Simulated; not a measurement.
SnSe$_{2}$ (CdI2 type), relaxed with PBE (plane waves, PAW): a = b = 3.872 Å, c = 7.013 Å, α = β = 90.00°, γ = 120.00°.

gap (eV): 0.69
ΔH_f (eV/atom): -0.34
electron conductivity mass (mₑ): 0.47

Problem. The same phase is relaxed and computed with r²SCAN+D4 in the same code. What are the cell and these values now?

Solution. a = b = 3.829 Å, c = 6.285 Å, α = β = 90.00°, γ = 120.00°.

- gap (eV): 0.96
- ΔH_f (eV/atom): -0.44
- electron conductivity mass (mₑ): 0.34

Relaxed far from the usual cell of the phase: SnSe2, CdI2 type with PBE. Weakly bound layers, chains or molecules computed without a dispersion correction, so cells and soft constants are ill determined: SnSe2, CdI2 type with PBE. All cells were relaxed under the symmetry of their starts (and spin orders); stability against distortions was not tested throughout. Scalar-relativistic: spin–orbit coupling is off unless named, which matters more the heavier the elements.

Potentials: the later of the program's two PAW sets.

The program is a plane-wave DFT code.

Formation energies count from the lowest solids of the elements computed at the same level, not from gases.
